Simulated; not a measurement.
Al₂ZnTe₄:
Space group I-4 (No. 82); a = b = 6.086 Å, c = 11.974 Å, α = β = γ = 90.00°

```tsv
atom	site	symmetry	x	y	z
Al	2d	-4..	0.5000	0.0000	0.2500
Al	2b	-4..	0.0000	0.0000	0.5000
Zn	2a	-4..	0.0000	0.0000	0.0000
Te	8g	1	0.2403	0.2648	0.1327
```
(The calculation used a cell of 7 atoms; values per cell refer to that cell.)

Relaxed with plane-wave PAW PBE. Indices refer to the conventional cell of I-4, a = 6.086 Å, b = 6.086 Å, c = 11.974 Å, α = 90.00°, β = 90.00°, γ = 90.00°.

### Question
Simulate the powder diffraction pattern (Cu Kα, λ = 1.54184 Å; lines above 1 %) up to 2θ = 90°.

### Answer
Simulated powder pattern, Cu Kα, λ = 1.54184 Å (kinematic, ideal powder, no thermal factors, no anomalous dispersion; the 30 strongest lines at most, above 1 %, up to 2θ = 90°):

```
2θ (°)  d (Å)  I/Imax (%)          hkl
------  -----  ----------  -----------
16.34   5.425         1.6        (101)
20.64   4.303         1.6        (110)
25.49   3.494         100        (112)
26.71   3.338         1.8        (103)
29.35   3.043          18        (200)
29.85   2.994         8.4        (004)
33.02   2.713         2.8        (202)
33.77   2.654         3.1  (121)+(211)
36.57   2.457         2.2        (114)
40.10   2.249         1.2  (213)+(123)
41.99   2.152          19        (220)
42.36   2.134          36        (204)
45.34   2.000         1.3        (301)
49.77   1.832          30  (132)+(312)
50.40   1.810          14        (116)
52.37   1.747         6.4        (224)
59.46   1.555         1.2  (323)+(233)
60.89   1.521         5.9        (400)
62.00   1.497         2.7        (008)
63.59   1.463         1.3        (226)
67.10   1.395         5.8        (332)
67.63   1.385          11  (316)+(136)
69.02   1.361         2.7  (420)+(240)
69.28   1.356         2.6        (404)
70.06   1.343         2.4        (208)
76.97   1.239          11  (424)+(244)
77.72   1.229         5.3        (228)
82.40   1.170         6.3  (512)+(152)
82.89   1.165         3.0        (336)
83.87   1.154         2.8     (1 1 10)
```

The workflow started from a Materials Project entry (that database holds measured and hypothetical structures alike); the Crystallography Open Database files this formula in space group No. 82, but the cells were not matched. Whether it is the stable phase at ambient conditions was not checked. The cell was relaxed with PBE under the symmetry of its start; its stability against distortions is not shown here. Scalar-relativistic: spin–orbit coupling is off unless named, which matters more the heavier the elements.

Potentials: the later of the program's two PAW sets.
